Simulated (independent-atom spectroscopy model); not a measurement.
## Angle-resolved photoemission from 1.3 nm AlAs on Si

Simulated: angle-resolved photoelectron peak ratio of a uniform film on a substrate, with effective attenuation lengths from TPP-2M inelastic mean free paths (nominal band gaps) corrected for elastic scattering by the single-scattering albedo, Dirac-Hartree-Slater cross sections, magic-angle geometry in the dipole approximation. Angles are from the surface normal. Film AlAs (3.4 g/cm³) on Si (2.33 g/cm³), photon energy 1486.7 eV, peaks As 3p3/2 (film) and Si 2s (substrate).

Attenuation lengths: 2.67 nm for the film peak in the film, 2.65 nm for the substrate peak in the film and 2.75 nm in the substrate.

The ratio is R = R∞·[1 − exp(−d/(L_f cos θ))]/exp(−d/(L_s cos θ)), with L_f and L_s the first two lengths and R∞ = 1.094 the ratio of the bulk signals, which holds the third.

| emission angle (°) | film/substrate ratio |
| --- | --- |
| 0 | 0.690 |
| 10 | 0.703 |
| 20 | 0.746 |
| 30 | 0.830 |
| 40 | 0.977 |
| 45 | 1.09 |
| 50 | 1.25 |
| 55 | 1.47 |
